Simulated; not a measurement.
# MoS2 with Sc replacing Mo: field gradients at two levels of theory

Cell: a supercell of MoS2 (space group P6_3/mmc) built from a structure deposited in the COD, with the ions relaxed around the defect (PBE).

Space group P3m1 (No. 156); a = 6.3380, c = 12.3240 Å, γ = 120.00°.

```csv
site,Wyckoff,site symmetry,x,y,z
Sc,1a,3m.,0.0000,0.0000,0.2502
Mo2,3d,.m.,0.0061,0.5031,0.2500
Mo5,3d,.m.,0.1667,0.8333,0.7507
Mo8,1c,3m.,0.6667,0.3333,0.7508
S9,1a,3m.,0.0000,0.0000,0.6241
S10,3d,.m.,0.0001,0.5001,0.6241
S13,3d,.m.,0.1711,0.8289,0.1202
S16,1c,3m.,0.6667,0.3333,0.1257
S17,1a,3m.,0.0000,0.0000,0.8774
S18,3d,.m.,0.0002,0.5001,0.8775
S21,3d,.m.,0.1712,0.8288,0.3800
S24,1c,3m.,0.6667,0.3333,0.3743
```

One atom of each set is listed.

First run. Method: Kohn–Sham DFT, PBE, plane waves and PAW, scalar-relativistic, collinear spin, 420 eV cutoff, Γ-centred 4×4×2 k-points, Fermi–Dirac smearing 0.01 eV. Start moments as typed (μB): 1 on each Sc, none on the rest.

| site | V_zz (10²¹ V/m²) | η | m (μB) |
| --- | --- | --- | --- |
| Sc | -3.76 | 0.00 | 0.00 |
| Mo2 | -8.63 | 0.20 | 0.00 |
| Mo5 | -7.51 | 0.01 | 0.00 |
| Mo8 | -7.16 | 0.00 | 0.00 |
| S9 | -5.28 | 0.00 | 0.00 |
| S10 | -4.96 | 0.00 | 0.00 |
| S13 | -6.26 | 0.42 | 0.00 |
| S16 | -6.14 | 0.00 | 0.00 |
| S17 | -5.26 | 0.00 | 0.00 |
| S18 | -4.93 | 0.00 | 0.00 |
| S21 | -6.33 | 0.42 | 0.00 |
| S24 | -6.17 | 0.00 | 0.00 |

Second run. The same atoms and settings, except that the functional is r2SCAN and the cutoff is 500 eV.

Problem. What does the second run give?

Solution. 

```csv
site,V_zz,η,change of V_zz,m (μB)
Sc,-3.82,0.00,-0.06,0.11
Mo2,-8.19,0.03,+0.44,0.34
Mo5,-7.55,0.00,-0.04,0.00
Mo8,-7.24,0.00,-0.08,-0.01
S9,-5.37,0.00,-0.09,0.00
S10,-5.06,0.00,-0.10,0.00
S13,-7.02,0.41,-0.76,0.04
S16,-6.25,0.00,-0.11,0.00
S17,-5.36,0.00,-0.10,0.00
S18,-5.03,0.00,-0.10,0.00
S21,-7.08,0.41,-0.75,0.04
S24,-6.28,0.00,-0.11,0.00
```

The largest change of V_zz is on S13, from -6.26 to -7.02. The whole tensor moves most on Mo2, by 1.21 along its most changed direction. In per cent, |V_zz| changes by +2 on Sc, -5 to +1 on Mo, +2 to +12 on S (all sites that start above 2). On Mo2 V_xx and V_yy change places (or their axes turn by over 50°), so the two values of η hide a larger change. The absolute magnetisation of the cell goes from 0.0 to 2.3 μB.

The defect repeats with the cell of 24 atoms, so it feels its images: sites between two images don't show the values beside a lone defect, and zeros or small values of η there can come from the images' arrangement. Mo and S carry a gradient in the pure host already, so the values there aren't the defect's effect alone. The defect cell has no gap above 0.1 eV on its mesh, so the values can hang on the smearing and the k-mesh. Without spin–orbit coupling (the program notes it for Mo) the gradients can shift by some per cent, and by up to a factor of two as the program warns.
For the first run: The centre was started off its lattice site, so that it could distort. The start moments die out, and the run ends without spin.
For the second run: The program didn't check the stability of this electronic state in full, so a lower one may lie near. The run lost most of its start moments on Sc; a state with other moments may lie lower.

Timing: of two timed runs behind this (inputs of 24 atoms), the shorter took 1.8 min of wall time and the longer 2.5 min, on 4 threads of Arm Neoverse V2. Launch command: `dft run input.yaml --threads 4 --pin off --max-ram 8192MiB --backend cpu --events-out ev --progress --plain --runs-dir out`. The machines were shared, so the times are rough. The program was a development build.
